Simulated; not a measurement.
HfRh:
```xyz
2
Lattice="3.2538 0.0000 0.0000 0.0000 3.2538 0.0000 0.0000 0.0000 3.2538" Properties=species:S:1:pos:R:3 pbc="T T T"
Hf     0.0000     0.0000     0.0000
Rh     1.6269     1.6269     1.6269
```

Relaxed with r²SCAN. Special points in fractions of this cell's reciprocal vectors: Γ (0.000, 0.000, 0.000); X (0.000, 0.500, 0.000); M (0.500, 0.500, 0.000); R (0.500, 0.500, 0.500).

Problem. List the band energies nearest the Fermi level at these points for DFT-r²SCAN with PAW potentials.

Solution. In eV from the Fermi level; about four levels below and three above (degenerate sets whole), none deeper than 8.9 eV; points with the same levels are listed once.

```csv
k,below,above
Γ,-5.45 -5.45 -2.61 -2.61 -2.61,1.45 1.45 5.15 5.15 5.15
X,-2.80 -2.80 -2.05 -1.09,0.05 1.21 1.21
M,-3.91 -3.91 -1.14 -0.22,0.59 0.59 2.14
R,-2.30 -2.30 -2.30 -1.08 -1.08,6.02 6.02 6.24
```

Space group Pm-3m (CsCl type). The workflow started from a Materials Project entry (that database holds measured and hypothetical structures alike); the Crystallography Open Database files this formula in space group No. 221, but the cells were not matched. Its standing as an ambient phase is unchecked. Symmetry was held in the r²SCAN relaxation; its stability against distortions is not shown here. The run is not spin-polarised. Spin–orbit coupling is left out wherever it is not named.

Potentials: the later of the program's two PAW sets.
